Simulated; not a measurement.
**Structure search for InGa₂N**

These are results of DFT PBE, scalar-relativistic, plane waves, PAW, not measurements. All cells share a 420 eV cutoff and Γ-centred k meshes spaced at most about 0.3 Å⁻¹ (about 0.25 or finer for metals, 2π included). No spin polarisation.

Formation energies are uncorrected and refer to the elements' standard structures at the same level (N₂ as a molecule).

All energies are static (0 K, no zero-point motion). The comparison covers the computed candidates alone.

Invented guesses were relaxed alike, and ends that match in structure were merged. ΔE counts from the first row. Coordination counts Ga or In atoms around N (for each partner element, those within 1.25 times its shortest distance or 1.15 times the sum of covalent radii, where it is the nearest in units of that sum or under 1.3; the shortest distance is added where it is long for a bond). The ends were matched against large subsets of the Crystallography Open Database and the Materials Project, so a missing match doesn't prove that a structure is unreported.

```tsv
#	reached from	type and space group	atoms	Å³/atom	coordination	ΔE (meV/atom)	gap on mesh (eV)	in databases
1	HfNi2Sb type (P6_3/mmc)	P6_3/mmc (No. 194)	8	17.5	N 6	0	0.00	no match
2	Ca2TlCd type (P4/mmm)	P4/mmm (No. 123)	4	17.0	N 8 from 2.4 Å	303	0.00	no match
3	random cell	P6/mmm (No. 191)	4	20.2	N 2	408	0.00	no match
4	MnGaFe2 type (P4/mmm)	P4/mmm (No. 123)	4	17.5	N 4	459	0.00	no match
5	random cell	P6/mmm (No. 191)	4	23.6	N 2	663	0.00	no match
```

The lowest: Space group P6_3/mmc (No. 194), hexagonal, a = 3.129 Å, c = 16.523 Å. Around In lie 6 In at 3.13 Å and 6 Ga at 3.36 Å; Ga is surrounded by 3 N at 2.22 Å, 1 Ga at 2.59 Å, 6 Ga at 3.13 Å and 3 In at 3.36 Å; N has 6 Ga at 2.22 Å. Its energy over the elements is +0.27 eV/atom. A positive value: parting into the elements would lower its energy. An observed structure of this formula, if there is one, may be missing.

```
In Ga N
1.0
     3.12895    0.00000    0.00000
    -1.56448    2.70975    0.00000
     0.00000    0.00000   16.52277
In Ga N
2 4 2
Direct
  0.00000 0.00000 0.00000
  0.00000 0.00000 0.50000
  0.66667 0.33333 0.32845
  0.33333 0.66667 0.67155
  0.33333 0.66667 0.82845
  0.66667 0.33333 0.17155
  0.66667 0.33333 0.75000
  0.33333 0.66667 0.25000
```

The second: Space group P4/mmm (No. 123), tetragonal, a = 2.969 Å, c = 7.694 Å. In is surrounded by 4 In at 2.97 Å and 8 Ga at 3.33 Å; Ga is surrounded by 4 N at 2.45 Å, 1 Ga at 2.52 Å, 4 Ga at 2.97 Å and 4 In at 3.33 Å; around N lie 8 Ga at 2.45 Å and 4 N at 2.97 Å. Counting Ga or In atoms around N, the first has N 6 and the second has N 8 from 2.4 Å. Cells relaxed within their symmetry can be saddle points.

Space group P4/mmm (No. 123). a = 2.969 Å, b = 2.969 Å, c = 7.694 Å, α = 90.00°, β = 90.00°, γ = 90.00°
| atom | site | symmetry | x | y | z |
| --- | --- | --- | --- | --- | --- |
| In | 1c | 4/mmm | 0.5000 | 0.5000 | 0.0000 |
| Ga | 2g | 4mm | 0.0000 | 0.0000 | 0.6636 |
| N | 1d | 4/mmm | 0.5000 | 0.5000 | 0.5000 |

Some structure types and database cells were kept out of the candidates from the start, so a known form may be missing.
